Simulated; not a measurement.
A short materials screen. A wave plate or polarising prism needs a large difference between the ordinary and extraordinary index, and a gap wide enough to pass the light.

The reference row is α-quartz SiO2. Wavelength 1064 nm, with the indices taken from ε∞; only gaps 0.6 eV or more above the photon energy were drawn.

Where the numbers come from: ε∞ across c, ε∞ along c: r²SCAN, linear response; gap: HSE06, on its own or a semilocal cell. Cells of the HSE06 gaps: its own cell for 6H-BN, α-quartz SiO2, ZnO; the r²SCAN cell for HfSiO4.

Model phases, started by placing the elements on a structure type or from a typed cell, with no claim that they are known: 6H-BN. Runs started from generated or typed cells of the structure named: ZnO. Over 15 meV/atom above the lowest phase of their formula at hand: 6H-BN (65 meV/atom, r²SCAN, against a layered BN phase and without a dispersion term, so the true order may differ). Spin–orbit coupling is left out unless named; it moves the gap of HfSiO4 by under 0.05 eV.

```csv
crystal,ε∞ across c,ε∞ along c,E_g (eV)
6H-BN,4.445,4.512,6.59
HfSiO4 (I4₁/amd),3.638,3.843,7.24
"α-quartz SiO2, reference",2.374,2.402,7.69
ZnO (wurtzite),4.350,4.413,2.51
```

Model: n_o = √(ε∞ across c); n_e = √(ε∞ along c); Δn = n_e − n_o; zero-order plate = λ/(4|Δn|).

Task: From the table, find n_o, n_e, Δn and plate thickness for 6H-BN.

Result: 
n_o = √4.445 = 2.1083; n_e = √4.512 = 2.1241; Δn = 2.1241 − 2.1083 = 0.0158; plate thickness: 1064 nm/(4 × |0.0158|) = 17 μm.

Task: Rank all rows by plate thickness, thinnest first.

Result: The same steps for every row:

| crystal | n_o | n_e | Δn | quarter-wave plate (μm) |
|---|---|---|---|---|
| 6H-BN | 2.1083 | 2.1241 | 0.0158 | 17 |
| HfSiO4 (I4₁/amd) | 1.9074 | 1.9604 | 0.0530 | 5.0 |
| α-quartz SiO2, reference | 1.5408 | 1.5498 | 0.0090 | 30 |
| ZnO (wurtzite) | 2.0857 | 2.1007 | 0.0150 | 18 |

Ranking by plate thickness, thinnest first: HfSiO4 (5.0 ± 0.76), 6H-BN (17 ± 8.1) ≈ ZnO (18 ± 8.8) ≈ α-quartz SiO2 (30 ± 18). The ± follows from allowances picked for this note (ε∞ across c 0.5 %, ε∞ along c 0.5 %, 8 % for the model), carried to first order and added in quadrature; ≈ joins neighbours closer than their two ± added in quadrature. 1 of the 3 others clearly beat the reference on this figure.

Positive uniaxial (n_e over n_o): 6H-BN, HfSiO4, α-quartz SiO2, ZnO. Negative: none.

ε∞ is the long-wavelength electronic value; dispersion raises indices towards the gap. A plate needs the c axis in its plane, while layered crystals cleave across c. Where several phases of a formula are at hand, those over 0.1 eV/atom above the lowest were not drawn (by r²SCAN where it compared them, else by the largest value; a layered or molecular lowest phase counts only with a dispersion term); other phases could lie lower still. Crystals of Pb, Bi, Tl or Hg, those whose gap spin–orbit coupling moves by over 0.3 eV, and those of Te, I or Sb with no such test at hand were not drawn. Each row is the phase named, which need not be the stable one under ambient conditions. The rows are a sample and no shortlist: familiar crystals first, some related and some not, whatever their agreement with measurement; tables with many equal figures were not kept. Limits of the draw: |Δn| over 0.006; no unfamiliar magnets, and cubic perovskites only if shown or known to be stable. As a rule kept out of such tables: 4f compounds, open-shell compounds run without a Hubbard term, cells found unstable in the tests at hand, cells close to a higher symmetry, and runs set to a pressure or over 12 % in volume from the crystal's fullest run.
